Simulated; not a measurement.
KPH2O4:
```cif
data_H16K8O32P8
_chemical_formula_sum 'K8 H16 P8 O32'
_space_group_name_H-M_alt 'Fdd2'
_space_group_IT_number 43
_space_group_name_Hall 'F 2 -2d'
_cell_length_a 10.51884
_cell_length_b 10.60179
_cell_length_c 6.92238
_cell_angle_alpha 90.000
_cell_angle_beta 90.000
_cell_angle_gamma 90.000
loop_
_atom_site_label
_atom_site_type_symbol
_atom_site_symmetry_multiplicity
_atom_site_Wyckoff_symbol
_atom_site_fract_x
_atom_site_fract_y
_atom_site_fract_z
_atom_site_occupancy
K1 K 8 a 0.25000 0.25000 0.00052 1
H1 H 16 b 0.18854 0.04269 0.36988 1
P1 P 8 a 0.00000 0.00000 0.23741 1
O1 O 16 b 0.03143 0.11703 0.11684 1
O2 O 16 b 0.13347 0.21892 0.62277 1
```
(The calculation used a cell of 16 atoms; values per cell refer to that cell.)

Relaxed at zero pressure with the unnamed program at the PBEsol level (PAW).

The volume is lowered by 9 % and shape and atoms relax at that volume. What pressure results, and how do the axes share the change?

3.4 GPa; a -3.0 %, b -3.1 %, c -3.2 %; the energy rises by 10 meV/atom.

The gap sampled on the k-mesh is 5.63 eV before. And after?

6.04 eV.

Give the new structure.


Space group Fdd2 (No. 43); a = 10.2051 Å, b = 10.2684 Å, c = 6.7038 Å, α = β = γ = 90.00°

```
atom  site  symmetry       x       y       z
----  ----  --------  ------  ------  ------
K       8a       ..2  0.0000  0.0000  0.7473
H      16b         1  0.1964  0.0406  0.3706
P       8a       ..2  0.0000  0.0000  0.2394
O      16b         1  0.0366  0.1195  0.1141
O      16b         1  0.1308  0.2137  0.6254
```

The phase is kept; no other phase was compared at this pressure.

The workflow started from a Materials Project entry (that database holds measured and hypothetical structures alike); the Crystallography Open Database files this formula in space group No. 43, but the cells were not matched. Its standing as an ambient phase is unchecked. Symmetry was held in the PBEsol relaxation; whether a distortion lowers the energy is not shown.

Potentials: the earlier of the program's two PAW sets. The files were generated under PBE; for other functionals the program regenerates the frozen cores, and for LDA and PBEsol the local potential too.
